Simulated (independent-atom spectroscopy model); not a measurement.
# X-ray reflectivity of CaF₂ / Cr / Ru / SiC

Calculated: specular X-ray reflectivity by Parratt recursion with Névot-Croce roughness and Henke factors; no beam divergence or background; θ is the grazing angle of incidence, not 2θ. Photon energy 8047.8 eV; layers from the top.

```
layer  density (g/cm³)  thickness (nm)  roughness of its top (nm)
 CaF₂             2.86            9.08                        0.3
   Cr              6.4            51.8                       0.96
   Ru            11.82            47.3                        0.2
  SiC             3.21       substrate                       0.64
```

```tsv
θ (°)	log₁₀ R
0.06	-0.01
0.07	-0.01
0.08	-0.01
0.09	-0.01
0.1	-0.01
0.11	-0.02
0.12	-0.02
0.13	-0.02
0.14	-0.02
0.15	-0.02
0.16	-0.03
0.17	-0.03
0.18	-0.03
0.19	-0.04
0.2	-0.04
0.21	-0.04
0.22	-0.05
0.23	-0.06
0.24	-0.06
0.25	-0.07
0.26	-0.08
0.27	-0.10
0.28	-0.12
0.29	-0.14
0.3	-0.17
0.31	-0.22
0.32	-0.28
0.33	-0.38
0.34	-0.53
0.35	-0.75
0.36	-1.01
0.37	-1.25
0.38	-1.61
0.39	-1.57
0.4	-1.32
0.41	-1.43
0.42	-2.23
0.43	-1.72
0.44	-1.19
0.45	-1.19
0.46	-1.71
0.47	-2.54
0.48	-1.50
0.49	-1.28
0.5	-1.39
0.51	-1.69
0.52	-2.49
0.53	-1.94
0.54	-1.65
0.55	-1.57
```

The reflectivity stays below one half from 0.33° on. Away from its ends the grid shows 4 minima deeper than 0.02 in log₁₀ R, and log₁₀ R is -1.6 at 0.55°.
